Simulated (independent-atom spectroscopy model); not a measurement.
**Angle-resolved photoemission from 3 nm Zr on Si**

Calculated: angle-resolved photoelectron peak ratio of a uniform film on a substrate, with effective attenuation lengths from TPP-2M inelastic mean free paths (nominal band gaps) corrected for elastic scattering by the single-scattering albedo, Dirac-Hartree-Slater cross sections, magic-angle geometry in the dipole approximation. Angles are from the surface normal. Film Zr (6.36 g/cm³) on Si (2.33 g/cm³), photon energy 1486.7 eV, peaks Zr 3p3/2 (film) and Si 2s (substrate).

Attenuation lengths: 1.97 nm for the film peak in the film, 2.24 nm for the substrate peak in the film and 2.75 nm in the substrate.

The ratio is R = R∞·[1 − exp(−d/(L_f cos θ))]/exp(−d/(L_s cos θ)), with L_f and L_s the first two lengths and R∞ = 3.248 the ratio of the bulk signals, which holds the third.

| emission angle (°) | film/substrate ratio |
| --- | --- |
| 0 | 9.71 |
| 10 | 9.97 |
| 20 | 10.9 |
| 30 | 12.6 |
| 40 | 16.1 |
| 45 | 19.1 |
| 50 | 23.7 |
| 55 | 31.3 |
